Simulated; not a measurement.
# Property card for two-dimensional Rh

Rh:
```
CELL_PARAMETERS angstrom
      2.57524     0.00000     0.00000
     -1.28762     2.23023     0.00000
      0.00000     0.00000    26.00000
ATOMIC_POSITIONS crystal
  Rh 0.00000 0.00000 0.50000
```
The run is spin-polarised; directions of the spins, atom by atom: ↑.
The layer is periodic in x and y and isolated along z.

Method: plane-wave PAW PBE. Lattice and atoms are relaxed at this level; other levels are named.

### Structure

```json
{
 "In-plane lattice": "a = 2.575 Å",
 "distance_between_the_outermost_nuclei": "0.00 Å"
}
```

### Electronic structure

```json
{
 "electronic_character": "metallic",
 "work_function": "5.66 eV"
}
```

### Magnetism

```json
{
 "magnetic_order": "ferromagnetic",
 "net_moment": "1.20 μB per atom"
}
```

Space group P6/mmm (flat triangular-type). The layer was typed in or built on a layer type; whether it exists free-standing was not checked. It is flat by the symmetry kept. The PBE relaxation kept the symmetry of its start; whether a distortion lowers the energy is not shown. Spin order of the final state: ferromagnetic, chosen from 2 collinear starts compared on coarse meshes (ties went to the first, and starts can fall back to one state), not a proven ground state.

Potentials: the later of the program's two PAW sets.
